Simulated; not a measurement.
Q: Free-standing sheets of C2H, diamond (111) sheet of 2 bilayers layer and SnH, capped honeycomb (chair)-type layer are relaxed with PBE in a plane-wave PAW code. Aligned at the vacuum level, what band offsets and what type of junction result?

A: C2H: VBM -4.11, CBM -1.08 eV; SnH: VBM -5.01, CBM -4.58 eV. Valence offset 0.89 eV (C2H higher), conduction offset 3.50 eV (SnH lower): type III (broken gap).

Mismatch of the primitive lattice constants: 2.531 against 4.717 Å, 46.4 %.

Natural alignment of Kohn–Sham levels: no interface dipole, strain or quasiparticle shift.

All cells were relaxed under the symmetry of their starts (and spin orders); stability against distortions was not tested throughout. Spin–orbit coupling is left out wherever it is not named. Constructed layers (a layer type filled with these elements): C2H, diamond (111) sheet of 2 bilayers layer; SnH, capped honeycomb (chair)-type layer.

Potentials: the later of the program's two PAW sets.
